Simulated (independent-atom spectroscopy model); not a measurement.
Simulated: angle-resolved photoelectron peak ratio of a uniform film on a substrate, with effective attenuation lengths from TPP-2M inelastic mean free paths (nominal band gaps) corrected for elastic scattering by the single-scattering albedo, Dirac-Hartree-Slater cross sections, magic-angle geometry in the dipole approximation. Angles are from the surface normal. Film Bi₂Se₃ (6.63 g/cm³) on InP (4.81 g/cm³), photon energy 9251.7 eV, peaks Bi 3p3/2 (film) and In 2p3/2 (substrate).

Attenuation lengths: 8.46 nm for the film peak in the film, 7.77 nm for the substrate peak in the film and 8.48 nm in the substrate.

Problem. The model is R = R∞·[1 − exp(−d/(L_f cos θ))]/exp(−d/(L_s cos θ)), with L_f and L_s the lengths of the film and substrate peaks in the film, and R∞ = 0.7057 the ratio of the two bulk signals. How thick is the film?

```
emission angle (°)  film/substrate ratio
                 0                  16.7
                10                  17.6
                20                  20.8
                30                  28.1
                40                  46.1
                45                  65.9
                50                   104
                55                   192
```

Solution. d = 25 nm. At normal emission 1 − exp(−d/L_f) = 0.948 and exp(−d/L_s) = 0.0400, which gives R ≈ 16.7.
